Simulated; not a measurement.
A run. Input:

Input:
```yaml
crystal:
  lattice:
    - [3.881127267, 0.0, 0.0]
    - [0.0, 3.881127267, 0.0]
    - [0.0, 0.0, 5.4782322426]
  atoms:
    - { symbol: Si, position: [0.5, 0.0, 0.7551692234] }
    - { symbol: Si, position: [0.0, 0.0, 0.0] }
    - { symbol: Si, position: [0.0, 0.5, 0.2448307766] }
    - { symbol: Ge, position: [0.5, 0.5, 0.5] }
kpoints:
  mp_grid: { grid: [7, 7, 5] }
hamiltonian:
  xc: pbesol
  pseudopotentials: { paw: { folder: ./paw }, kind: paw }
scf:
  occupations: { method: fixed }
elastic: { mode: relaxed_ion, stencil: two_point, amplitude: 0.005, f_tol: 0.0005 }
```

Output (shortened):

```
Pseudopotential: Si, paw, valence charge 4
Pseudopotential: Ge, paw, valence charge 14
Functional definition: PBEsol
Crystal: 4 atoms, lattice volume = 82.519 Å³
Basis set: ecut = 420 eV, 1643 PW (Γ), exchange–correlation on 54×54×80 points (8 copies of the dense FFT grid, shifted against one another)
Bands: 17, of which v1, the nominal top of the filled ones, is band 13 counted from 1 (12 counted from 0)
Symmetry: 8 space group operations
Space group: P-4m2 (ITA 115), of the structure as read, at distance tolerance 4.4e-5 Å
k-points: 30 of 245 (time reversal used)
SCF 1 converged in 12 iterations: F = -6117.941300 eV  dr2 = 1.06e-14
Crystal: 4 atoms, lattice volume = 82.107 Å³
Basis set: ecut = 420 eV, 1619 PW (Γ), exchange–correlation on 54×54×80 points (8 copies of the dense FFT grid, shifted against one another)
Symmetry: 4 space group operations
k-points: 48 of 245 (time reversal used)
SCF 2 converged in 12 iterations: F = -6117.939984 eV  dr2 = 9.04e-15
relax step   1: F+E_penalty+E_count = -6117.93998442 eV  Δ(F+E_penalty+E_count) = +0.000e0 eV  max|allowed force component| = 5.056e-2 eV/Å  Δτ_max = 0.0000 Å  (12 SCF iters, accepted)
Crystal: 4 atoms, lattice volume = 82.107 Å³
SCF 3 converged in 8 iterations: F = -6117.940159 eV  dr2 = 7.24e-14
relax step   2: F+E_penalty+E_count = -6117.94015930 eV  Δ(F+E_penalty+E_count) = -1.749e-4 eV  max|allowed force component| = 1.096e-2 eV/Å  Δτ_max = 0.0017 Å  (8 SCF iters, accepted)
Crystal: 4 atoms, lattice volume = 82.107 Å³
SCF 4 converged in 8 iterations: F = -6117.940167 eV  dr2 = 9.64e-15
relax step   3: F+E_penalty+E_count = -6117.94016660 eV  Δ(F+E_penalty+E_count) = -7.307e-6 eV  max|allowed force component| = 4.630e-4 eV/Å  Δτ_max = 0.0005 Å  (8 SCF iters, accepted)
Crystal: 4 atoms, lattice volume = 82.107 Å³
SCF 5 converged in 9 iterations: F = -6117.940167 eV  dr2 = 9.24e-14
Crystal: 4 atoms, lattice volume = 82.932 Å³
Basis set: ecut = 420 eV, 1651 PW (Γ), exchange–correlation on 54×54×80 points (8 copies of the dense FFT grid, shifted against one another)
SCF 6 converged in 12 iterations: F = -6117.940006 eV  dr2 = 8.19e-15
relax step   1: F+E_penalty+E_count = -6117.94000581 eV  Δ(F+E_penalty+E_count) = +0.000e0 eV  max|allowed force component| = 4.826e-2 eV/Å  Δτ_max = 0.0000 Å  (12 SCF iters, accepted)
Crystal: 4 atoms, lattice volume = 82.932 Å³
SCF 7 converged in 10 iterations: F = -6117.940175 eV  dr2 = 3.65e-15
relax step   2: F+E_penalty+E_count = -6117.94017545 eV  Δ(F+E_penalty+E_count) = -1.696e-4 eV  max|allowed force component| = 2.609e-3 eV/Å  Δτ_max = 0.0020 Å  (10 SCF iters, accepted)
Crystal: 4 atoms, lattice volume = 82.932 Å³
SCF 8 converged in 7 iterations: F = -6117.940176 eV  dr2 = 7.43e-14
relax step   3: F+E_penalty+E_count = -6117.94017572 eV  Δ(F+E_penalty+E_count) = -2.620e-7 eV  max|allowed force component| = 4.044e-4 eV/Å  Δτ_max = 0.0002 Å  (7 SCF iters, accepted)
Crystal: 4 atoms, lattice volume = 82.932 Å³
SCF 9 converged in 10 iterations: F = -6117.940176 eV  dr2 = 2.69e-17
Crystal: 4 atoms, lattice volume = 82.107 Å³
SCF 10 converged in 11 iterations: F = -6117.940358 eV  dr2 = 1.18e-15
relax step   1: F+E_penalty+E_count = -6117.94035830 eV  Δ(F+E_penalty+E_count) = +0.000e0 eV  max|allowed force component| = 1.999e-3 eV/Å  Δτ_max = 0.0000 Å  (11 SCF iters, accepted)
Crystal: 4 atoms, lattice volume = 82.107 Å³
SCF 11 converged in 6 iterations: F = -6117.940359 eV  dr2 = 8.08e-14
relax step   2: F+E_penalty+E_count = -6117.94035855 eV  Δ(F+E_penalty+E_count) = -2.414e-7 eV  max|allowed force component| = 5.128e-5 eV/Å  Δτ_max = 0.0001 Å  (6 SCF iters, accepted)
Crystal: 4 atoms, lattice volume = 82.107 Å³
SCF 12 converged in 7 iterations: F = -6117.940359 eV  dr2 = 8.69e-14
Crystal: 4 atoms, lattice volume = 82.932 Å³
Basis set: ecut = 420 eV, 1659 PW (Γ), exchange–correlation on 54×54×80 points (8 copies of the dense FFT grid, shifted against one another)
SCF 13 converged in 11 iterations: F = -6117.940355 eV  dr2 = 1.44e-15
relax step   1: F+E_penalty+E_count = -6117.94035495 eV  Δ(F+E_penalty+E_count) = +0.000e0 eV  max|allowed force component| = 1.780e-3 eV/Å  Δτ_max = 0.0000 Å  (11 SCF iters, accepted)
Crystal: 4 atoms, lattice volume = 82.932 Å³
SCF 14 converged in 6 iterations: F = -6117.940355 eV  dr2 = 7.36e-14
relax step   2: F+E_penalty+E_count = -6117.94035515 eV  Δ(F+E_penalty+E_count) = -1.945e-7 eV  max|allowed force component| = 2.765e-5 eV/Å  Δτ_max = 0.0001 Å  (6 SCF iters, accepted)
Crystal: 4 atoms, lattice volume = 82.932 Å³
SCF 15 converged in 9 iterations: F = -6117.940355 eV  dr2 = 4.66e-14
Crystal: 4 atoms, lattice volume = 82.519 Å³
Basis set: ecut = 420 eV, 1635 PW (Γ), exchange–correlation on 54×54×80 points (8 copies of the dense FFT grid, shifted against one another)
Symmetry: 2 space group operations
k-points: 72 of 245 (time reversal used)
SCF 16 converged in 11 iterations: F = -6117.940667 eV  dr2 = 5.61e-14
relax step   1: F+E_penalty+E_count = -6117.94066656 eV  Δ(F+E_penalty+E_count) = +0.000e0 eV  max|allowed force component| = 4.821e-2 eV/Å  Δτ_max = 0.0000 Å  (11 SCF iters, accepted)
Crystal: 4 atoms, lattice volume = 82.519 Å³
SCF 17 converged in 8 iterations: F = -6117.940833 eV  dr2 = 9.88e-14
relax step   2: F+E_penalty+E_count = -6117.94083327 eV  Δ(F+E_penalty+E_count) = -1.667e-4 eV  max|allowed force component| = 1.057e-2 eV/Å  Δτ_max = 0.0018 Å  (8 SCF iters, accepted)
Crystal: 4 atoms, lattice volume = 82.519 Å³
SCF 18 converged in 7 iterations: F = -6117.940840 eV  dr2 = 5.28e-14
relax step   3: F+E_penalty+E_count = -6117.94084002 eV  Δ(F+E_penalty+E_count) = -6.754e-6 eV  max|allowed force component| = 3.221e-4 eV/Å  Δτ_max = 0.0006 Å  (7 SCF iters, accepted)
Crystal: 4 atoms, lattice volume = 82.519 Å³
SCF 19 converged in 9 iterations: F = -6117.940840 eV  dr2 = 5.19e-14
Crystal: 4 atoms, lattice volume = 82.519 Å³
SCF 20 converged in 11 iterations: F = -6117.940667 eV  dr2 = 5.71e-14
relax step   1: F+E_penalty+E_count = -6117.94066656 eV  Δ(F+E_penalty+E_count) = +0.000e0 eV  max|allowed force component| = 4.821e-2 eV/Å  Δτ_max = 0.0000 Å  (11 SCF iters, accepted)
Crystal: 4 atoms, lattice volume = 82.519 Å³
SCF 21 converged in 9 iterations: F = -6117.940840 eV  dr2 = 5.46e-14
relax step   2: F+E_penalty+E_count = -6117.94083993 eV  Δ(F+E_penalty+E_count) = -1.734e-4 eV  max|allowed force component| = 8.040e-4 eV/Å  Δτ_max = 0.0026 Å  (9 SCF iters, accepted)
Crystal: 4 atoms, lattice volume = 82.519 Å³
SCF 22 converged in 7 iterations: F = -6117.940840 eV  dr2 = 6.86e-14
relax step   3: F+E_penalty+E_count = -6117.94084006 eV  Δ(F+E_penalty+E_count) = -1.266e-7 eV  max|allowed force component| = 2.074e-4 eV/Å  Δτ_max = 0.0001 Å  (7 SCF iters, accepted)
Crystal: 4 atoms, lattice volume = 82.519 Å³
SCF 23 converged in 9 iterations: F = -6117.940840 eV  dr2 = 9.39e-14
Crystal: 4 atoms, lattice volume = 82.519 Å³
Basis set: ecut = 420 eV, 1627 PW (Γ), exchange–correlation on 54×54×80 points (8 copies of the dense FFT grid, shifted against one another)
SCF 24 converged in 10 iterations: F = -6117.941009 eV  dr2 = 1.52e-14
relax step   1: F+E_penalty+E_count = -6117.94100882 eV  Δ(F+E_penalty+E_count) = +0.000e0 eV  max|allowed force component| = 9.289e-6 eV/Å  Δτ_max = 0.0000 Å  (10 SCF iters, accepted)
Crystal: 4 atoms, lattice volume = 82.519 Å³
SCF 25 converged in 9 iterations: F = -6117.941009 eV  dr2 = 8.33e-14
Crystal: 4 atoms, lattice volume = 82.519 Å³
SCF 26 converged in 10 iterations: F = -6117.941009 eV  dr2 = 1.30e-14
relax step   1: F+E_penalty+E_count = -6117.94100882 eV  Δ(F+E_penalty+E_count) = +0.000e0 eV  max|allowed force component| = 9.293e-6 eV/Å  Δτ_max = 0.0000 Å  (10 SCF iters, accepted)
Crystal: 4 atoms, lattice volume = 82.519 Å³
SCF 27 converged in 9 iterations: F = -6117.941009 eV  dr2 = 8.11e-14
SCF converged after 12 iterations
Free energy (F): -6117.941300 eV
Harris-Foulkes:  -6117.941300 eV  (|F-HF|=2.73e-12)
Internal energy: -6117.941300 eV  (E = F + TS)
E sigma→0 (E₀):  -6117.941300 eV
Fermi energy:    6.811147 eV
--- Per-component energies (eV) ---
  E_band       = -149.172238
  E_kinetic    = 214.399223
  E_local      = -2743.324118  (includes V_loc(G=0)·N_el)
  E_nonlocal   = 288.554402
  E_hartree    = 1298.601007
  E_xc         = -238.654874
  E_vxc        = -208.370101  (∫ρ·V_xc dr)
  E_paw        = -3466.227111  (= ΣΔE_a)
  E_vpaw       = -297.633798  (= ΣTr[D̂ρ^β])
  E_aug_tail   = 0.000138  (compensation charges beyond the density's cutoff)
  E_ewald      = -1472.302585
  E_core_change = 1.012620  (= ΣΔE_core)
  E_smearing   =  0.000000  (= −TS)
  E_closure    = 0.000000  (closes the sum)
  Σ components = -6117.941300   (vs F -6117.941300, Δ=0.00e0)
--- Forces (eV/Å), atoms counted from 1 ---
  atom   1  Si     0.00000000     0.00000000    -0.00004357
  atom   2  Si     0.00000000     0.00000000     0.00000000
  atom   3  Si     0.00000000     0.00000000     0.00004357
  atom   4  Ge     0.00000000     0.00000000     0.00000000
  max |Σ_I F_I| component: 1.11e-16 eV/Å
--- Stress (GPa, compression-positive) ---
       -0.001741       0.000000       0.000000
        0.000000      -0.001741       0.000000
        0.000000       0.000000      -0.001563
  P = ⅓ Tr σ = -0.0017 GPa (-0.017 kbar)
--- Band table (eV; the first three rows and the last of 30) ---
  k-point 0: bands = ["-17.4442", "-17.4347", "-17.4347", "-17.4144", "-17.4089", "-5.4243", "-1.5043", "-1.0805", "3.8486", "3.8486", "6.7647", "6.8111", "6.8111", "7.3313", "7.5198", "9.2771", "9.3173"]
  k-point 1: bands = ["-17.4442", "-17.4347", "-17.4347", "-17.4143", "-17.4089", "-5.2544", "-2.7227", "0.3478", "4.0098", "4.0098", "5.6994", "6.2097", "6.2097", "7.2452", "8.0110", "8.9824", "10.1285"]
  k-point 2: bands = ["-17.4442", "-17.4347", "-17.4347", "-17.4142", "-17.4089", "-4.7630", "-3.8446", "2.0831", "3.9568", "4.4777", "4.4777", "5.2796", "5.2796", "7.4889", "8.1476", "9.1993", "10.5014"]
  k-point 29: bands = ["-17.4385", "-17.4385", "-17.4280", "-17.4139", "-17.4092", "-2.1842", "-1.6063", "-0.6633", "-0.2680", "2.4901", "2.7504", "3.4591", "3.6933", "9.1760", "10.1144", "10.4459", "11.3330"]
--- Elastic constants: 4 strain directions × 2 members + reference (group order 8) ---
  dense FFT box of the reference and of every strained cell: 27×27×40
  strains applied: 11, 33, 23, 12; error gains …
  C = ∂σ_k/∂η_j (tension-positive GPa; Voigt order 11 22 33 23 13 12):
       175.003     30.926     57.737      0.000      0.000      0.000
        30.926    175.003     57.737      0.000      0.000      0.000
        57.726     57.726    146.274      0.000      0.000      0.000
         0.000      0.000      0.000     71.236      0.000      0.000
         0.000      0.000      0.000      0.000     71.236      0.000
         0.000      0.000      0.000      0.000      0.000     44.985
  reference stress σ⁰ (GPa):      0.002      0.002      0.002      0.000      0.000      0.000
  moduli (Voigt/Reuss/Hill, GPa): K = 87.67/87.67/87.67   G = 60.82/57.73/59.27   E = 145.12   ν = 0.224
  mechanically stable: yes (min eigenvalue of sym C = 44.99 GPa)
  strain η (Voigt 11):  stress-route row diagonal C_11 = 175.00 GPa, energy-path curvature d²(F+E_count+ΔE)/dδ²/Ω₀ = 175.01 GPa
         δ    σ_11 (GPa)             F (eV)   n_scf  n_hpsi   n_pw
    -5.000e-3      -0.8842       -6117.9401666       9   14184   1628   relax 3 steps, max|allowed force component| 4.63e-4 eV/Å
     5.000e-3       0.8659       -6117.9401757      10   14645   1651   relax 3 steps, max|allowed force component| 4.04e-4 eV/Å
  strain η (Voigt 33):  stress-route row diagonal C_33 = 146.27 GPa, energy-path curvature d²(F+E_count+ΔE)/dδ²/Ω₀ = 146.29 GPa
         δ    σ_33 (GPa)             F (eV)   n_scf  n_hpsi   n_pw
    -5.000e-3      -0.7330       -6117.9403585       7    7810   1626   relax 2 steps, max|allowed force component| 5.13e-5 eV/Å
     5.000e-3       0.7297       -6117.9403551       9    8557   1659   relax 2 steps, max|allowed force component| 2.76e-5 eV/Å
  strain η (Voigt 23):  stress-route row diagonal C_44 = 71.24 GPa, energy-path curvature d²(F+E_count+ΔE)/dδ²/Ω₀ = 71.25 GPa
         δ    σ_23 (GPa)             F (eV)   n_scf  n_hpsi   n_pw
    -5.000e-3      -0.3562       -6117.9408400       9   20627   1640   relax 3 steps, max|allowed force component| 3.22e-4 eV/Å
     5.000e-3       0.3562       -6117.9408401       9   20800   1640   relax 3 steps, max|allowed force component| 2.07e-4 eV/Å
  strain η (Voigt 12):  stress-route row diagonal C_66 = 44.99 GPa, energy-path curvature d²(F+E_count+ΔE)/dδ²/Ω₀ = 44.99 GPa
         δ    σ_12 (GPa)             F (eV)   n_scf  n_hpsi   n_pw
    -5.000e-3      -0.2249       -6117.9410088       9   13900   1638   relax 1 steps, max|allowed force component| 9.29e-6 eV/Å
     5.000e-3       0.2249       -6117.9410088       9   13895   1638   relax 1 steps, max|allowed force component| 9.29e-6 eV/Å
```

Cost: around 2.3 core-minutes (rough) on shared cores.

The start of the workflow was typed in or built on a structure type; neither database checked (COD, Materials Project) lists it. Whether it is the stable phase at ambient conditions was not checked. The PBEsol relaxation kept the symmetry of its start; of distortions, only those at the zone centre were tested. Spin–orbit coupling is left out wherever it is not named.

Potentials: the earlier of the program's two PAW sets. The files were generated under PBE; for other functionals the program regenerates the frozen cores, and for LDA and PBEsol the local potential too.

The program is a plane-wave DFT code.
